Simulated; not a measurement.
NbN (NiAs type, P6_3/mmc) at seven volumes, the unnamed program at the PBE level (PAW), shape and atoms relaxed at each. One row is withheld.

```json
[
 {"V (Å³/atom)": "9.765", "P (GPa)": "?"},
 {"V (Å³/atom)": "10.087", "P (GPa)": "22.31"},
 {"V (Å³/atom)": "10.409", "P (GPa)": "10.26"},
 {"V (Å³/atom)": "10.731", "P (GPa)": "0.00"},
 {"V (Å³/atom)": "11.053", "P (GPa)": "-8.74"},
 {"V (Å³/atom)": "11.375", "P (GPa)": "-16.18"},
 {"V (Å³/atom)": "11.697", "P (GPa)": "-22.50"}
]
```

Question: Fit the shown pressures and predict the withheld one.

Answer: P = (3/2)B₀(x^(7/2) − x^(5/2))[1 + (3/4)(B′ − 4)(x − 1)] with x = (V₀/V)^(2/3). Least squares on the six rows gives V₀ = 10.731 Å³/atom, B₀ = 315 GPa, B′ = 4.37. At V = 9.765, x = 1.0649 and P = 36.54 GPa. The run itself gave 36.47 GPa.

The first step of the workflow began from a Materials Project structure, measured or hypothetical; the Crystallography Open Database files this formula in space group No. 194, but the cells were not matched. It is not the phase usual at ambient conditions (space group No. 225). The cell was relaxed with PBE under the symmetry of its start; its stability against distortions is not shown here. The run is not spin-polarised.

Potentials: the later of the program's two PAW sets.
